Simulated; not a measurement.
## Formation energy of CdI2-type PaSb2

The computed numbers are results of PBEsol, scalar-relativistic (collinear spin) in a plane-wave PAW code at 420 eV, 8×8×6 k-mesh, Gaussian smearing of 0.05 eV; PAW files: the program's generated set soft_2.

The cell came from substitution into a structure type; no database entry of this phase was matched, which doesn't show that none exists.

Symmetry: P-3m1, No. 164, trigonal system. Conventional cell: a = 4.335 Å, b = 4.335 Å, c = 5.849 Å, α = 90.00°, β = 90.00°, γ = 120.00°. Pa (site symmetry -3m) has 6 Sb at 3.01 Å as nearest neighbours. Sb (site symmetry 3m) is surrounded by 3 Pa at 3.01 Å. (Neighbours are counted to 15 % beyond the shortest distance.)

The elements were computed in their standard states with the same datasets, cutoff and functional (metals past bismuth relaxed, though not below 94.5 % of their measured volumes, the rest of the way estimated from pressure and bulk modulus). Total energies depend on the potentials used, so only differences within one code and one set of settings carry meaning.

Energy of the relaxed cell (3 atoms, smearing extrapolated to zero): -26282.564 eV. Elements, in eV/atom: Pa -13466.883, Sb -6408.086.

Problem. What is the formation energy?

Solution. [-26282.564 − (1 × -13466.883 + 2 × -6408.086)] / 3 = 0.16 eV/atom, or 16 kJ per mole of atoms.

The value is for 0 K, without zero-point energy. A positive value means that this structure is unstable even against the elements at this level.

With 43 valence electrons in the calculation's cell and no magnetic order, the bands, two electrons each, can't all be full or empty: band theory demands a metal. (Only strong correlation, outside this picture, could make a Mott insulator of it.)

For elements this heavy, spin–orbit coupling would shift levels and gaps; it isn't included here. The starting moments died out; a magnetic state reached from other starts isn't excluded.

A run of the calculation behind this (3 atoms in its input, 3 SCF iterations) took 17 s of wall time on 4 threads of Arm Neoverse V2, with a peak memory of 0.82 GiB. Launch command: `dft run input.yaml --threads 4 --pin off --max-ram 4096MiB --backend cpu --events-out ev --progress --plain --runs-dir out`. The host was shared, so the time is rough. The program was a development build.
